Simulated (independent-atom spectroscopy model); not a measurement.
MgSb₂O₆: photoelectron survey

Material: MgSb₂O₆, density 6 g/cm³ (from a DFT-relaxed cell). Peak areas are calculated for a homogeneous solid (computed cross sections, dipole angular factors, TPP-2M paths, tabulated binding energies of the elements, no chemical shifts). The TPP-2M gap parameter is set to 0, which shortens the paths if the solid is an insulator. Listed are full shells bound by more than 14 eV, with kinetic energy above 150 eV and area above 1 % of the strongest (a doublet is listed only if both partners pass the cuts on binding and kinetic energy, and then whole if its stronger partner passes 1 %); Auger lines and the 2s levels of N, O and F are left out, and shallow levels are bands in real solids.

Conditions: photon energy 1253.6 eV, 90° between source and analyser.

```
binding energy (eV)  assignment  relative intensity
               32.1    Sb 4d5/2                16.9
               33.3    Sb 4d3/2                11.7
               49.3       Mg 2p                 1.6
               88.6       Mg 2s                 2.8
               95.6       Sb 4p                23.7
              153.2       Sb 4s                 7.0
              528.2    Sb 3d5/2               100.0
              532.0        O 1s                62.5
              537.5    Sb 3d3/2                68.1
              766.4    Sb 3p3/2                40.3
              812.7    Sb 3p1/2                17.7
              940.0       Sb 3s                11.2
```
